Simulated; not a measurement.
AlNi₃ (space group P6_3/mmc)

```xyz
8
Lattice="5.0044 0.0000 0.0000 -2.5022 4.3339 0.0000 0.0000 0.0000 4.0266" Properties=species:S:1:pos:R:3 pbc="T T T"
Al     2.5022     1.4446     1.0066
Al     0.0000     2.8893     3.0199
Ni     1.2337     0.7123     3.0199
Ni     1.2685     3.6216     1.0066
Ni     0.0000     1.4245     1.0066
Ni     2.5022     2.9094     3.0199
Ni     3.7707     0.7123     3.0199
Ni    -1.2685     3.6216     1.0066
```

The slice is a (-1 1 0 0) plane (indices of the conventional cell) through the point (0.836, 0.671, 0.750) (fractional), spanned by u = [001] and v = [110] in vectors of this cell: u (4.03 Å) and v (5.00 Å, at 90° to u). It covers one period; positions are fractions (u, v).

Method: PBEsol (plane waves to 420 eV, PAW, scalar-relativistic). k mesh 11×11×12. Near the nuclei the fields are pseudised (PAW); where an atom keeps semicore shells as valence, they peak there. AlNi3 was relaxed with its symmetry unable to fall. Relaxed AlNi3 ends ferromagnetic. This structure of AlNi3 comes from the Materials Project and wasn't matched to a measured cell, so whether it has been observed is unchecked; the measured ambient cells at hand have space group No. 221. The magnetic order is the one the run started from; other orders were not tried.

Three fields on this plane, each scaled to ten steps between its own extremes (0 low, 9 high; the total valence density on a logarithmic scale, the potential cut 8 eV below its top; x marks points blanked near nuclei; v = 0 in the bottom row):

Map A
```
|xxxx832222238xxx|
|xxxx622222226xxx|
|xxx7311xxx1137xx|
|985210xxxxx01258|
|442100xxxxx00124|
|874200xxxxx00247|
|xxx6211xxx1126xx|
|xxxx522222225xxx|
|xxxx832222238xxx|
|xxxx932232239xxx|
|xxxx833444338xxx|
|xxxx645787546xxx|
|xxx7448xxx8447xx|
|xx6326xxxxx6236x|
|553127xxxxx72135|
|985226xxxxx62258|
|xxx735xxxxx537xx|
|xxxx645898546xxx|
|xxxx833454338xxx|
|xxxx932333239xxx|
```

Map B
```
|xxxx478767874xxx|
|xxxx565313565xxx|
|xxx4650xxx0564xx|
|346773xxxxx37764|
|788872xxxxx27888|
|457872xxxxx27875|
|xxx5640xxx0465xx|
|xxxx564202465xxx|
|xxxx477666774xxx|
|xxxx389888983xxx|
|xxxx489888984xxx|
|xxxx687555786xxx|
|xxx5874xxx4785xx|
|xx6896xxxxx6886x|
|779995xxxxx59997|
|347996xxxxx69974|
|xxx587xxxxx785xx|
|xxxx687545786xxx|
|xxxx489878984xxx|
|xxxx389888983xxx|
```

Map C
```
|xxxx158888851xxx|
|xxxx279999972xxx|
|xxx1589xxx9851xx|
|001478xxxxx87410|
|334578xxxxx87543|
|012478xxxxx87421|
|xxx1589xxx9851xx|
|xxxx279999972xxx|
|xxxx158898851xxx|
|xxxx046777640xxx|
|xxxx035444530xxx|
|xxxx132111231xxx|
|xxx0210xxx0120xx|
|xx0220xxxxx0220x|
|233310xxxxx01333|
|001220xxxxx02210|
|xxx021xxxxx120xx|
|xxxx132101231xxx|
|xxxx034434430xxx|
|xxxx046666640xxx|
```

Assign the maps to these fields: electron localisation function (ELF); valence electron density; electrostatic potential energy of an electron, from the cell's mean.

A is the valence electron density; B is the electrostatic potential energy of an electron, from the cell's mean; C is the electron localisation function (ELF).
